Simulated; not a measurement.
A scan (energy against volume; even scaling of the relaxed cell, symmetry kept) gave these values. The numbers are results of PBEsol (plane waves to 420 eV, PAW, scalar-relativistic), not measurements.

The bulk modulus B₀ (third-order Birch-Murnaghan fit) is 63.2 GPa. The pressure derivative B₀′ (fit) is 4.3 and the equilibrium volume of the fit is 20.37 Å³/atom.

### Question
Of these crystals, all scanned alike, which one is it?
A) hypothetical Ga (diamond)
B) Ca₃GeO (anti-perovskite)
C) YN (rock salt)
D) RhSb₃ (space group Im-3)

### Answer
B, Ca₃GeO (anti-perovskite). The others have, for the bulk modulus: Ga 42.6 GPa, YN 171 GPa, RhSb3 100 GPa

All were relaxed with their symmetry unable to fall. At this level the bands of Ca3GeO touch or barely overlap. At this level the bands of RhSb3 touch or barely overlap; measurements give the solid a gap. Ga was placed on the diamond prototype; in this space group it isn't among the measured cells at hand, so it is a hypothetical phase, unless it forms under other conditions. RhSb3 is run without spin polarisation. Spin-orbit coupling is left out. The relaxation of YN began in P3_121 and ended in this group. YN is run without spin polarisation.

(A scan under strain: stresses follow from slopes of the energy per volume, elastic moduli from its curvatures.)
